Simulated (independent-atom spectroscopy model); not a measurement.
**Ion backscattering of ScBr₃**

Material: ScBr₃, density 3.149 g/cm³ (from a DFT-relaxed cell). Calculated for a thin film: kinematic factor at the mean atomic weight, Rutherford cross section in the laboratory frame with L'Ecuyer screening, area = atoms × cross section. Energy loss, isotope splitting and nuclear resonances are left out, resolution is ideal, and atoms about as light as the ion give no peak.

Conditions: 2 MeV ⁷Li ions, scattering angle 170°.

```
energy (keV)  assignment  relative intensity  kinematic factor  cross section (b/sr)
        1071          Sc                11.7            0.5354                  1.24
        1410          Br               100.0            0.7051                  3.54
```

Question: How do the shares of the listed intensity compare with the atomic fractions?

Answer: Br: 89.6 % of the intensity, 75.0 % of the atoms; Sc: 10.4 % of the intensity, 25.0 % of the atoms. The Rutherford cross section grows roughly as Z².
